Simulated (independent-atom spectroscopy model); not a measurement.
# X-ray reflectivity of Ru / Fe / ZrN / SiC

Model calculation of the specular X-ray reflectivity by Parratt recursion with Névot-Croce roughness and Henke factors; no beam divergence or background; θ is the grazing angle of incidence, not 2θ. Photon energy 17479.3 eV; layers from the top.

| layer | density (g/cm³) | thickness (nm) | roughness of its top (nm) |
| --- | --- | --- | --- |
| Ru | 11.28 | 2.13 | 0.71 |
| Fe | 7.8 | 22.4 | 0.29 |
| ZrN | 6.66 | 17.9 | 0.24 |
| SiC | 3.21 | substrate | 0.42 |

```tsv
θ (°)	log₁₀ R
0.06	-0.01
0.07	-0.01
0.08	-0.01
0.09	-0.01
0.1	-0.01
0.11	-0.02
0.12	-0.02
0.13	-0.02
0.14	-0.02
0.15	-0.03
0.16	-0.04
0.17	-0.07
0.18	-0.14
0.19	-0.39
0.2	-1.00
0.21	-0.69
0.22	-0.93
0.23	-1.13
0.24	-1.21
0.25	-1.58
0.26	-1.47
0.27	-1.24
0.28	-1.34
0.29	-1.75
0.3	-1.98
0.31	-1.78
0.32	-1.81
0.33	-1.97
0.34	-1.90
0.35	-1.81
0.36	-1.96
0.37	-2.40
0.38	-2.55
0.39	-2.20
0.4	-2.11
0.41	-2.26
0.42	-2.46
0.43	-2.45
0.44	-2.44
0.45	-2.66
0.46	-3.01
0.47	-2.78
0.48	-2.52
0.49	-2.51
0.5	-2.73
0.51	-3.09
0.52	-3.11
0.53	-3.01
0.54	-3.12
0.55	-3.32
0.56	-3.17
0.57	-2.96
0.58	-2.97
0.59	-3.23
0.6	-3.80
0.61	-3.85
0.62	-3.49
0.63	-3.44
0.64	-3.61
0.65	-3.71
```

The reflectivity stays below one half from 0.19° on. Away from its ends the grid shows 9 minima deeper than 0.02 in log₁₀ R, and log₁₀ R is -3.7 at 0.65°.
